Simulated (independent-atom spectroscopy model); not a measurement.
## X-ray reflectivity of IrO₂ / MgO / Si

Model calculation of the specular X-ray reflectivity by Parratt recursion with Névot-Croce roughness and Henke factors; no beam divergence or background; θ is the grazing angle of incidence, not 2θ. Photon energy 10000 eV; layers from the top.

```
layer  density (g/cm³)  thickness (nm)  roughness of its top (nm)
 IrO₂            10.74            3.77                       0.89
  MgO              3.3            2.65                       0.58
   Si             2.33       substrate                       0.68
```

(θ (°), log₁₀ R): (0.100, -0.02), (0.150, -0.03), (0.200, -0.18), (0.250, -0.36), (0.300, -0.56), (0.350, -0.76), (0.400, -0.98), (0.450, -1.21), (0.500, -1.44), (0.550, -1.69), (0.600, -1.93), (0.650, -2.19), (0.700, -2.45), (0.750, -2.73), (0.800, -3.03), (0.850, -3.38), (0.900, -3.80), (0.950, -4.36), (1.000, -5.15), (1.050, -5.06), (1.100, -4.63), (1.150, -4.43), (1.200, -4.35), (1.250, -4.34), (1.300, -4.38), (1.350, -4.47), (1.400, -4.59), (1.450, -4.74), (1.500, -4.91), (1.550, -5.10), (1.600, -5.31), (1.650, -5.53), (1.700, -5.75), (1.750, -5.96), (1.800, -6.15), (1.850, -6.32), (1.900, -6.46), (1.950, -6.58), (2.000, -6.68), (2.050, -6.78), (2.100, -6.88), (2.150, -6.98), (2.200, -7.09), (2.250, -7.21), (2.300, -7.34), (2.350, -7.47), (2.400, -7.61), (2.450, -7.75), (2.500, -7.90), (2.550, -8.05), (2.600, -8.20), (2.650, -8.36), (2.700, -8.52), (2.750, -8.68), (2.800, -8.84)

The reflectivity stays below one half from 0.25° on. Away from its ends the grid shows 1 minimum deeper than 0.02 in log₁₀ R, and log₁₀ R is -8.8 at 2.8°.
